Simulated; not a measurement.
O:
```cif
data_O2
_chemical_formula_sum 'O2'
_space_group_name_H-M_alt 'P 1'
_space_group_IT_number 1
_cell_length_a 3.75207
_cell_length_b 3.75207
_cell_length_c 5.06141
_cell_angle_alpha 60.392
_cell_angle_beta 119.608
_cell_angle_gamma 119.158
loop_
_space_group_symop_operation_xyz
  'x, y, z'
loop_
_atom_site_label
_atom_site_type_symbol
_atom_site_fract_x
_atom_site_fract_y
_atom_site_fract_z
_atom_site_occupancy
O1 O 0.01556 0.98444 0.12983 1
O2 O 0.98444 0.01556 0.87017 1
```
The run started spin-polarised and ended ferromagnetic.

Relaxed with PBEsol.

### Question
Which orbitals make up the states near the band edges at the PBEsol level (PAW)?

### Answer
Top 1 eV of the valence band: O 2p 100 %. Bottom 1 eV of the conduction band: O 2p 99 %. Projections are on Löwdin-orthogonalised atomic valence shells; empty p or d shells of many metals are not among them.

### Question
Tabulate the density of states.

### Answer
States/eV per cell of 2 atoms, in 0.25 eV bins, energy from the valence-band maximum.

| E (eV) | total | O 2p | O 2s |
|---|---|---|---|
| -7.88 | 0.00 | 0.00 | 0.00 |
| -7.63 | 0.00 | 0.00 | 0.00 |
| -7.38 | 0.00 | 0.00 | 0.00 |
| -7.13 | 3.74 | 3.41 | 0.27 |
| -6.88 | 7.92 | 7.18 | 0.62 |
| -6.63 | 0.34 | 0.34 | 0.00 |
| -6.38 | 0.00 | 0.00 | 0.00 |
| -6.13 | 0.68 | 0.50 | 0.16 |
| -5.88 | 3.32 | 2.46 | 0.79 |
| -5.63 | 0.00 | 0.00 | 0.00 |
| -5.38 | 1.16 | 1.15 | 0.00 |
| -5.13 | 3.61 | 3.56 | 0.02 |
| -4.88 | 3.23 | 3.21 | 0.00 |
| -4.63 | 0.00 | 0.00 | 0.00 |
| -4.38 | 0.00 | 0.00 | 0.00 |
| -4.13 | 0.00 | 0.00 | 0.00 |
| -3.88 | 0.00 | 0.00 | 0.00 |
| -3.63 | 0.00 | 0.00 | 0.00 |
| -3.38 | 0.00 | 0.00 | 0.00 |
| -3.13 | 0.00 | 0.00 | 0.00 |
| -2.88 | 0.00 | 0.00 | 0.00 |
| -2.63 | 0.00 | 0.00 | 0.00 |
| -2.38 | 0.00 | 0.00 | 0.00 |
| -2.13 | 0.00 | 0.00 | 0.00 |
| -1.88 | 0.00 | 0.00 | 0.00 |
| -1.63 | 0.00 | 0.00 | 0.00 |
| -1.38 | 0.00 | 0.00 | 0.00 |
| -1.13 | 0.00 | 0.00 | 0.00 |
| -0.88 | 0.00 | 0.00 | 0.00 |
| -0.63 | 0.00 | 0.00 | 0.00 |
| -0.38 | 1.15 | 1.15 | 0.00 |
| -0.13 | 6.84 | 6.83 | 0.00 |
| 0.12 | 0.00 | 0.00 | 0.00 |
| 0.37 | 0.00 | 0.00 | 0.00 |
| 0.62 | 0.00 | 0.00 | 0.00 |
| 0.87 | 0.00 | 0.00 | 0.00 |
| 1.12 | 0.00 | 0.00 | 0.00 |
| 1.37 | 0.00 | 0.00 | 0.00 |
| 1.62 | 0.00 | 0.00 | 0.00 |
| 1.87 | 2.06 | 2.04 | 0.00 |
| 2.12 | 5.63 | 5.59 | 0.00 |
| 2.37 | 0.31 | 0.31 | 0.00 |
| 2.62 | 0.00 | 0.00 | 0.00 |
| 2.87 | 0.00 | 0.00 | 0.00 |
| 3.12 | 0.00 | 0.00 | 0.00 |
| 3.37 | 0.00 | 0.00 | 0.00 |
| 3.62 | 0.00 | 0.00 | 0.00 |
| 3.87 | 0.00 | 0.00 | 0.00 |
| 4.12 | 0.00 | 0.00 | 0.00 |
| 4.37 | 0.00 | 0.00 | 0.00 |
| 4.62 | 0.00 | 0.00 | 0.00 |
| 4.87 | 0.00 | 0.00 | 0.00 |
| 5.12 | 0.00 | 0.00 | 0.00 |
| 5.37 | 0.00 | 0.00 | 0.00 |
| 5.62 | 0.00 | 0.00 | 0.00 |
| 5.87 | 0.00 | 0.00 | 0.00 |
| 6.12 | 0.07 | 0.00 | 0.00 |
| 6.37 | 0.21 | 0.02 | 0.00 |
| 6.62 | 0.40 | 0.05 | 0.01 |

Space group C2/m (α-O2). Symmetry was held in the PBEsol relaxation. Magnetic state: ferromagnetic, chosen from 5 collinear starts compared on coarse meshes (ties went to the first, and starts can fall back to one state), not a proven ground state: one antiferromagnetic start, in a doubled cell, ended marginally lower in energy. Textbook magnetic order: antiferromagnetic. The substance is a gas or liquid at ambient conditions; this is its low-temperature solid. No Hubbard U is applied. A crystal of weakly bound molecules computed without a dispersion correction: the cell and the soft elastic constants depend strongly on that.

Potentials: the later of the program's two PAW sets.
